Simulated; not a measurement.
BeS:
```cif
data_Be2S2
_chemical_formula_sum 'Be2 S2'
_space_group_name_H-M_alt 'P63/mmc'
_space_group_IT_number 194
_space_group_name_Hall '-P 6c 2c'
_cell_length_a 3.27103
_cell_length_b 3.27103
_cell_length_c 5.20655
_cell_angle_alpha 90.000
_cell_angle_beta 90.000
_cell_angle_gamma 120.000
loop_
_atom_site_label
_atom_site_type_symbol
_atom_site_symmetry_multiplicity
_atom_site_Wyckoff_symbol
_atom_site_fract_x
_atom_site_fract_y
_atom_site_fract_z
_atom_site_occupancy
Be1 Be 2 a 0.00000 0.00000 0.00000 1
S1 S 2 c 0.33333 0.66667 0.25000 1
```

Relaxed with PBEsol.

### Question
Decompose the optical modes at the zone centre into irreducible representations, and say which are infrared and Raman allowed.

### Answer
Point group 6/mmm: Γ_opt = A2u + B1g + B2u + E1u + E2g + E2u. Infrared: A2u, E1u. Raman: E2g.

### Question
Assign frequencies (DFPT, the unnamed program at the PBEsol level (PAW); without the LO–TO term).

### Answer
A2u 177i, E2u 19i, E2g 256, E1u 281, B1g 349, B2u 595 cm⁻¹.

Subscripts of B labels follow the axes of the standard setting.

Space group P6_3/mmc (NiAs type). The start of the workflow was typed in or built on a structure type; neither database checked (COD, Materials Project) lists it. COD files the formula under space group No. 216, so this cell is another polymorph or a model. Its standing as an ambient phase is unchecked. The PBEsol relaxation kept the symmetry of its start. At this level the phase is dynamically unstable (imaginary phonons).

Potentials: the earlier of the program's two PAW sets. The files were generated under PBE; for other functionals the program regenerates the frozen cores, and for LDA and PBEsol the local potential too.
